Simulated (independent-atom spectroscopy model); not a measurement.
**PrNi₂B₂C: X-ray fluorescence**

Material: PrNi₂B₂C, density 7.088 g/cm³ (from a DFT-relaxed cell). Calculated with the Sherman equation for a thick sample under monochromatic light: primary fluorescence only, ideal detector. Only a fixed set of main lines is modelled (Kα, Kβ; from Sc Lℓ, Lη, Lα, Lβ1-4,6,15, Lγ1-3; from Gd Mα and Mβ, which are rough), and Siegbahn partners within 80 eV are merged at their weighted mean. Lines under 1 keV or 0.3 % are left out.

Input settings:

```yaml
task: "xrf"
elements: ["Pr", "Ni", "B", "C"]
counts: [1, 2, 2, 1]
density: 7.088   # g/cm^3
photon_energy: 59.54   # keV
incidence_angle: 30   # deg
take_off_angle: 60   # deg
```

Conditions: 59.54 keV photons, incidence 30°, take-off 60° from the surface.

```
energy (keV)  assignment  relative intensity  depth (μm)
       5.031    Pr Lα1,2                0.96         5.5
       5.489      Pr Lβ1                0.63         6.9
       7.472    Ni Kα1,2                0.56         4.7
      35.550      Pr Kα2                54.0          77
      36.026      Pr Kα1               100.0          78
      40.653      Pr Kβ3                11.5          87
      40.748      Pr Kβ1                22.2          88
      41.767      Pr Kβ2                 7.6          89
```

The depth is the 1/e sampling depth of each line in this geometry.

Q: How do the shares of the listed intensity compare with the atomic fractions?

A: Pr: 99.7 % of the intensity, 16.7 % of the atoms; Ni: 0.3 % of the intensity, 33.3 % of the atoms. Excitation, fluorescence yield and absorption in the matrix differ from line to line. No peak is listed for B, C (not excited, outside the range or under the cut).
